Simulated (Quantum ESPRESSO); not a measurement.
**Quadrupole interaction in YPO$_{4}$**

```
YO4P
1.0
   -3.44735     3.44735     3.01380
    3.44735    -3.44735     3.01380
    3.44735     3.44735    -3.01380
Y P O
2 2 8
Cartesian
  0.00000   3.44735   1.50690
  0.00000   0.00000   0.00000
  0.00000   0.00000   3.01380
  3.44735   0.00000   1.50690
  3.44735   2.23478  -0.96901
  4.65992   0.00000   0.53789
  0.00000   1.21257   2.04479
  2.23478   0.00000   0.53789
  3.44735   1.21257   2.47591
  1.21257   0.00000   3.98281
  3.44735  -1.21257   2.47591
  2.23478   3.44735   0.96901
```
The cell was made here from an entry of the Crystallography Open Database (unchecked): atoms relaxed with PBE in the measured cell (PBE without dispersion, pw.x of a modified build of Quantum ESPRESSO, symmetry kept).  Stability against distortions was not tested. The run has no spin polarisation.

Computed: field gradients by a PBE PAW density (pw.x of Quantum ESPRESSO, JTH datasets) with the all-electron reconstruction of Petrilli and co-workers, 22.5 Ha, k-mesh 5×5×5 through Γ.

```
site                            site symmetry  Vzz (10²¹ V/m²)   η_Q  ∣C_Q∣ (MHz)
------------------------------  -------------  ---------------  ----  -----------
Y (atoms 1, 2)                           -4m2            -2.34  0.00            –
P (atoms 3, 4)                           -4m2            -0.89  0.00            –
O (atoms 5, 6, 7, 8, 9, 10, …)              m             9.13  0.17   5.65 (¹⁷O)
```

Quadrupole moments taken as inputs (sizes, barn, from the tables of PySCF and pymatgen): ¹⁷O 0.0256.

Convention: |Vzz| is the largest principal value, η_Q = (Vxx − Vyy)/Vzz, |C_Q| = |eQVzz/h|. Cores are frozen. Against all-electron runs on small test molecules, this scheme's |Vzz| missed by −2 to +6 % on O. Y, P had no test against all-electron runs. The structure is static (0 K, no zero-point motion).
